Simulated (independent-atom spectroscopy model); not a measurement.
## AlInCu₂S₄: ion backscattering

Material: AlInCu₂S₄, density 4.06 g/cm³ (from a DFT-relaxed cell). Simulated ion backscattering from a thin film (Rutherford cross sections with L'Ecuyer screening, mean atomic weights, no energy loss or resonances); ideal resolution, and atoms about as light as the ion give no peak.

Conditions: 1.5 MeV ⁴He ions, scattering angle 170°.

```
energy (keV)  assignment  relative intensity  kinematic factor  cross section (b/sr)
         829          Al                 6.8            0.5525                 0.378
         911           S                41.8            0.6076                 0.579
        1168          Cu                70.1            0.7785                  1.94
        1306          In               100.0            0.8707                  5.54
```

Task: How do the shares of the listed intensity compare with the atomic fractions?

Result: In: 45.7 % of the intensity, 12.5 % of the atoms; Cu: 32.0 % of the intensity, 25.0 % of the atoms; S: 19.1 % of the intensity, 50.0 % of the atoms; Al: 3.1 % of the intensity, 12.5 % of the atoms. The Rutherford cross section grows roughly as Z².
